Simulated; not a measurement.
A starting guess for CdSiN₂:

```yaml
crystal:
  lattice:
    - [1.56888, 0.90579, 5.19487]
    - [-1.56888, 0.90579, 5.19487]
    - [0.00000, -1.81159, 5.19487]
  atoms:
    - { symbol: Cd, position: [0.00000, 0.00000, 0.00000] }
    - { symbol: Si, position: [0.50000, 0.50000, 0.50000] }
    - { symbol: N, position: [0.75853, 0.75853, 0.75853] }
    - { symbol: N, position: [0.24147, 0.24147, 0.24147] }
```

Question: What pressure and largest force component does the unnamed program at the PBE level (PAW) find here?

Answer: -11.2 GPa and 3.63 eV/Å.

Question: Cell and atoms are relaxed under the start's symmetry. What changes?

Answer: The volume shrinks by 7.5 % and the energy changes by -358 meV/atom; space group R-3m. Structure at the end of this first relaxation, on a 9×9×9 k-mesh:
```yaml
crystal:
  lattice:
    - [1.46070, 0.84334, 5.54204]
    - [-1.46070, 0.84334, 5.54204]
    - [0.00000, -1.68667, 5.54204]
  atoms:
    - { symbol: Cd, position: [0.00000, 0.00000, 0.00000] }
    - { symbol: Si, position: [0.50000, 0.50000, 0.50000] }
    - { symbol: N, position: [0.77447, 0.77447, 0.77447] }
    - { symbol: N, position: [0.22553, 0.22553, 0.22553] }
```

The start of the workflow was typed in or built on a structure type; neither database checked (COD, Materials Project) lists it. Whether it is the stable phase at ambient conditions was not checked. Symmetry was held in the PBE relaxation; whether a distortion lowers the energy is not shown.

Potentials: the earlier of the program's two PAW sets.
